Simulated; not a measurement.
# What DFT gives for Be

```xyz
4
Lattice="3.3582 1.9440 -0.0034 -1.1213 1.9473 0.0251 1.0961 1.9783 3.5600" Properties=species:S:1:pos:R:3 pbc="T T T"
Be    0.0820    1.3490    0.8716
Be    1.0245    3.3178    0.8721
Be    2.2899    2.5425    2.5747
Be    3.3320    4.5052    2.5542
```

Level: r2SCAN, no spin polarisation; 500 eV; 5×8×5 (shifted by 0.5, 0.5, 0 steps) mesh; fermi-dirac occupations (width 0.1 eV); the program, fixed geometry.

Problem. What does the stress say?

Solution. The pressure is 5.0 GPa (compression positive), so with the atoms held at these fractions the cell would first expand; the forces are large, so a full relaxation may end otherwise. The principal stresses 2.0, 4.1, 8.8 GPa differ, so its shape would change too.

Problem. Which atom feels the largest force, and which way?

Solution. The largest is on Be1: 1.40 eV/Å, components (-1.04, -0.49, -0.79). It makes 138° with the line to a nearest neighbour, Be2 at 2.06 Å, pointing away from it.

Problem. Is there a gap?

Solution. It is a metal, with about 0.094 states/eV a cell as the mean within 0.25 eV of the Fermi level.

Origin: a known structure type with other elements, at an estimated volume, so it need not be a known compound. Caveats: the k mesh is coarse if the cell is a metal.

Cost: the run behind this (4 atoms in its input) took 3.6 min of wall time on one thread (processor not recorded). The program was a development build.
